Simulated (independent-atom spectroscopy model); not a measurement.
Calculated for a thin film: kinematic factor at the mean atomic weight, Rutherford cross section in the laboratory frame with L'Ecuyer screening, area = atoms × cross section. Energy loss, isotope splitting and nuclear resonances are left out, resolution is ideal, and atoms about as light as the ion give no peak. Conditions: 3 MeV ⁷Li ions, scattering angle 150°.

Problem. Which composition gives this spectrum?

```tsv
energy (keV)	relative intensity
163	0.71
2680	100.0
```

In this model the signal per atom, relative to the largest, is 0.00118 for the peak at 163, 1.00 for the peak at 2680.

A. ThB₁₂
B. ThB₆
C. ThB₄
D. Th₂B₁₅

Solution. B. Assignments: 163 B, 2680 Th. Intensity over signal per atom gives B 0.71/0.00118 ≈ 600, Th 100.0/1.00 ≈ 100, in the ratio 6 : 1.
